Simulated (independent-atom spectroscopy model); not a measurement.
# X-ray reflectivity of TaN / CaF₂ / MgO

Simulated: specular X-ray reflectivity by Parratt recursion with Névot-Croce roughness and Henke factors; no beam divergence or background; θ is the grazing angle of incidence, not 2θ. Photon energy 17479.3 eV; layers from the top.

| layer | density (g/cm³) | thickness (nm) | roughness of its top (nm) |
| --- | --- | --- | --- |
| TaN | 13.78 | 26 | 0.8 |
| CaF₂ | 2.81 | 35.1 | 0.89 |
| MgO | 3.58 | substrate | 0.31 |

(θ (°), log₁₀ R): (0.060, -0.02), (0.070, -0.03), (0.080, -0.03), (0.090, -0.03), (0.100, -0.04), (0.110, -0.04), (0.120, -0.05), (0.130, -0.05), (0.140, -0.06), (0.150, -0.07), (0.160, -0.08), (0.170, -0.09), (0.180, -0.10), (0.190, -0.12), (0.200, -0.15), (0.210, -0.20), (0.220, -0.29), (0.230, -0.53), (0.240, -0.78), (0.250, -0.78), (0.260, -1.00), (0.270, -1.44), (0.280, -1.46), (0.290, -1.25), (0.300, -1.33), (0.310, -1.59), (0.320, -2.04), (0.330, -2.16), (0.340, -1.80), (0.350, -1.73), (0.360, -1.86), (0.370, -2.12), (0.380, -2.61), (0.390, -2.74), (0.400, -2.31), (0.410, -2.21), (0.420, -2.27), (0.430, -2.42), (0.440, -2.80), (0.450, -3.40)

The reflectivity stays below one half from 0.23° on. Away from its ends the grid shows 3 minima deeper than 0.02 in log₁₀ R, and log₁₀ R is -3.4 at 0.45°. Above the critical angle this step would barely resolve the fastest fringes.
